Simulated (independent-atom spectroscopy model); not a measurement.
Simulated: angle-resolved photoelectron peak ratio of a uniform film on a substrate, with effective attenuation lengths from TPP-2M inelastic mean free paths (nominal band gaps) corrected for elastic scattering by the single-scattering albedo, Dirac-Hartree-Slater cross sections, magic-angle geometry in the dipole approximation. Angles are from the surface normal. Film Sn (6.61 g/cm³) on SiO₂ (2.2 g/cm³), photon energy 1486.7 eV, peaks Sn 3d5/2 (film) and O 1s (substrate).

Attenuation lengths: 1.85 nm for the film peak in the film, 1.78 nm for the substrate peak in the film and 2.59 nm in the substrate.

**Question.** The model is R = R∞·[1 − exp(−d/(L_f cos θ))]/exp(−d/(L_s cos θ)), with L_f and L_s the lengths of the film and substrate peaks in the film, and R∞ = 2.707 the ratio of the two bulk signals. How thick is the film?

```csv
emission angle (°),film/substrate ratio
0,44.5
10,46.7
20,54.1
30,71.0
40,111
45,153
50,230
```

**Answer.** d = 5.1 nm. At normal emission 1 − exp(−d/L_f) = 0.936 and exp(−d/L_s) = 0.0570, which gives R ≈ 44.5.
